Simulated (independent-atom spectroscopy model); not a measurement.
Calculated thin-foil intensities (RBEB ionisation, xraylib yields and rates) for an ideal detector. Only a fixed set of main lines is modelled (Kα, Kβ; from Sc Lℓ, Lη, Lα, Lβ1-4,6,15, Lγ1-3; from Gd Mα and Mβ, which are rough), and Siegbahn partners within 80 eV are merged at their weighted mean. Lines under 0.5 % are left out. Conditions: 80 keV beam, spectrum up to 20 keV.

Problem. Every element of the compound shows at least one peak. Which elements are present, and in what ratio?

```tsv
energy (keV)	relative intensity
0.678	4.4
0.693	1.2
0.776	50.0
0.791	14.3
0.866	2.8
1.740	100.0
1.836	2.8
6.925	50.1
7.649	6.8
```

In this model the signal per atom, relative to the largest, is 1.00 for the peak at 6.925, 0.999 for the peak at 1.740.

Solution. CoSi₂. Assignments: 0.678 Co Lℓ, 0.693 Co Lη, 0.776 Co Lα1,2, 0.791 Co Lβ1, 0.866 Co Lβ3,4, 1.740 Si Kα1,2, 1.836 Si Kβ1,3, 6.925 Co Kα1,2, 7.649 Co Kβ1,3. Intensity over signal per atom gives Co 50.1/1.00 ≈ 50, Si 100.0/0.999 ≈ 100, in the ratio 1 : 2.
